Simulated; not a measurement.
What DFT gives for HfTeS

```xyz
6
Lattice="3.9015 0.0000 0.0000 0.0000 3.9015 0.0000 0.0000 0.0000 8.5811" Properties=species:S:1:pos:R:3 pbc="T T T"
Te    0.0000    0.0000    0.0000
Te    1.9507    1.9507    0.0000
Hf    0.0000    1.9507    2.3598
Hf    1.9507    0.0000    6.2213
S     0.0000    1.9507    5.2945
S     1.9507    0.0000    3.2866
```

The numbers come from plane-wave PAW DFT: PBE, spin-orbit coupling, 420 eV, 8×8×4 Γ-centred k points, fermi-dirac occupations (width 0.1 eV). Nothing was relaxed.

The state carries no moments; the state need not be the lowest.

- Forces: The largest is on Hf3 (and as large on other atoms): 0.96 eV/Å, components (0.00, 0.00, 0.96). It makes 71° with the line to a nearest neighbour, S6 at 2.91 Å.
- Charges: Bader charges in e: Hf +1.68, Te -0.49, S -1.19. In the mean Hf gives up most and S takes most.
- Stress: The pressure is 3.9 GPa (compression positive), so with the atoms held at these fractions the cell would first expand; the forces are large, so a full relaxation may end otherwise. The principal stresses -9.5, 10.6, 10.6 GPa differ, so its shape would change too.
- Electronic structure: It is a metal, with about 5.9 states/eV a cell as the mean within 0.25 eV of the Fermi level, mostly Hf d (66 %).

Origin: a known structure type with other elements, at an estimated volume, so it need not be a known compound.

The run behind this (6 atoms in its input) took 5.1 min (wall time) on 2 threads (processor not recorded). The program was a development build.
